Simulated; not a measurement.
**Property card for two-dimensional W₂NS₂**

W$_{2}$NS$_{2}$:
```
CELL_PARAMETERS angstrom
      3.02387     0.00000     0.00000
     -1.51193     2.61875     0.00000
      0.00000     0.00000    39.00000
ATOMIC_POSITIONS crystal
  S  0.33333 0.66667 0.42144
  W  0.66667 0.33333 0.46295
  N  0.00000 0.00000 0.50401
  W  0.33333 0.66667 0.53669
  S  0.00000 0.00000 0.57856
```
The layer is periodic in x and y and isolated along z.

Method: the unnamed program at the PBE level (PAW). Lattice and atoms are relaxed at this level; other levels are named.

**Structure**

```yaml
In-plane lattice: a = 3.024 Å
distance_between_the_outermost_nuclei: 6.13 Å
```

**Electronic structure**

```yaml
electronic_character: metallic
work_function: 4.17 from the upper, 5.01 eV from the lower vacuum level
step_of_the_vacuum_level_across_the_layer: 0.84 eV
Gap with spin–orbit coupling: none
```

**Phonons**

```yaml
highest_zone_centre_frequency: 543 cm^-1
Dynamical stability at Γ: unstable, down to 38i cm⁻¹
```

Space group P3m1 (M2XT2 MXene (mixed sites)-type). The layer was typed in or built on a layer type; whether it exists free-standing was not checked. Symmetry was held in the PBE relaxation. The workflow began spin-polarised and lost its moments. As this level gives no gap, phonon frequencies hold no LO–TO term and depend on the k-mesh and smearing (Fermi–Dirac, 0.1 eV here). Spin–orbit coupling is left out wherever it is not named.

Potentials: the later of the program's two PAW sets.
